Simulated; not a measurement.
Pt$_{3}$W:
```xyz
4
Lattice="3.9228 0.0000 0.0000 0.0000 3.9228 0.0000 0.0000 0.0000 3.9228" Properties=species:S:1:pos:R:3 pbc="T T T"
Pt     0.0000     1.9614     1.9614
Pt     1.9614     1.9614     0.0000
Pt     1.9614     0.0000     1.9614
W      0.0000     0.0000     0.0000
```

Relaxed with PBEsol. Special points in fractions of this cell's reciprocal vectors: Γ (0.000, 0.000, 0.000); X (0.000, 0.500, 0.000); M (0.500, 0.500, 0.000); R (0.500, 0.500, 0.500).

Task: List the band energies nearest the Fermi level at these points for PBEsol in a plane-wave PAW code.

Result: In eV from the Fermi level; about four levels below and three above (degenerate sets whole), none deeper than 8.9 eV; points with the same levels are listed once.

```tsv
k	below	above
Γ	-0.88 -0.30 -0.30 -0.30	1.21 1.21 1.21
X	-0.92 -0.92 -0.30 -0.22	0.51 2.58 6.03
M	-2.55 -0.29 -0.29 -0.14	1.11 1.11 3.27
R	-1.02 -1.02 -1.02 -0.80 -0.80 -0.80	1.09 1.09 1.09
```

Space group Pm-3m (Cu3Au type). A made-up cell: these elements were put on the sites of a structure type; neither database checked (COD, Materials Project) lists it. Whether it is the stable phase at ambient conditions was not checked. Symmetry was held in the PBEsol relaxation; its stability against distortions is not shown here. The run is not spin-polarised. Spin–orbit coupling is left out wherever it is not named.

Potentials: the earlier of the program's two PAW sets. The files were generated under PBE; for other functionals the program regenerates the frozen cores, and for LDA and PBEsol the local potential too.
